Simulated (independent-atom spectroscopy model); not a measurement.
## X-ray reflectivity of CeO₂ / NiO / Al₂O₃

Calculated: specular X-ray reflectivity by Parratt recursion with Névot-Croce roughness and Henke factors; no beam divergence or background; θ is the grazing angle of incidence, not 2θ. Photon energy 8047.8 eV; layers from the top.

```csv
layer,density (g/cm³),thickness (nm),roughness of its top (nm)
CeO₂,6.84,12,0.44
NiO,6.66,40.8,0.92
Al₂O₃,3.95,substrate,0.47
```

(θ (°), log₁₀ R): (0.070, -0.02), (0.090, -0.03), (0.110, -0.04), (0.130, -0.05), (0.150, -0.06), (0.170, -0.07), (0.190, -0.08), (0.210, -0.09), (0.230, -0.11), (0.250, -0.12), (0.270, -0.15), (0.290, -0.17), (0.310, -0.22), (0.330, -0.30), (0.350, -0.52), (0.370, -0.66), (0.390, -1.00), (0.410, -0.87), (0.430, -1.28), (0.450, -1.09), (0.470, -1.35), (0.490, -1.66), (0.510, -1.47), (0.530, -1.76), (0.550, -2.13), (0.570, -1.82), (0.590, -1.98), (0.610, -2.42), (0.630, -2.09), (0.650, -2.02), (0.670, -2.38), (0.690, -2.42), (0.710, -2.16), (0.730, -2.28), (0.750, -2.67), (0.770, -2.54), (0.790, -2.39), (0.810, -2.62), (0.830, -3.03), (0.850, -2.76), (0.870, -2.67), (0.890, -2.99), (0.910, -3.26), (0.930, -2.90), (0.950, -2.86), (0.970, -3.21), (0.990, -3.31), (1.010, -2.98), (1.030, -2.99), (1.050, -3.33), (1.070, -3.42), (1.090, -3.13), (1.110, -3.16), (1.130, -3.52), (1.150, -3.63), (1.170, -3.33), (1.190, -3.36), (1.210, -3.75), (1.230, -3.83), (1.250, -3.50)

The reflectivity stays below one half from 0.35° on. Away from its ends the grid shows 13 minima deeper than 0.02 in log₁₀ R, and log₁₀ R is -3.5 at 1.25°.
